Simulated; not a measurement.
# Bi as a free-standing sheet: computed properties

Bi:
```yaml
crystal:
  lattice:
    - [3.26676, 0.00000, 0.00000]
    - [-1.63338, 2.82909, 0.00000]
    - [0.00000, 0.00000, 26.00000]
  atoms:
    - { symbol: Bi, position: [0.00000, 0.00000, 0.50000] }
```
Free-standing layer in the xy plane with vacuum along z and no interaction between images.

Method: plane-wave PAW r²SCAN+D4. Lattice and atoms are relaxed at this level; other levels are named.

Structure:

```json
{
  "In-plane lattice": "a = 3.267 Å",
  "distance_between_the_outermost_nuclei": "0.00 Å"
}
```

Electronic structure:

```json
{
 "electronic_character": "metallic",
 "work_function": "4.50 eV",
 "Gap with spin–orbit coupling": "none"
}
```

Space group P6/mmm (flat triangular-type). The layer was typed in or built on a layer type; whether it exists free-standing was not checked. It is flat by the symmetry kept. The r²SCAN+D4 relaxation kept the symmetry of its start; its stability against distortions is not shown here. The pairwise dispersion correction was not fitted to metals. Scalar-relativistic: spin–orbit coupling is off unless named, which matters more the heavier the elements.

Potentials: the later of the program's two PAW sets.
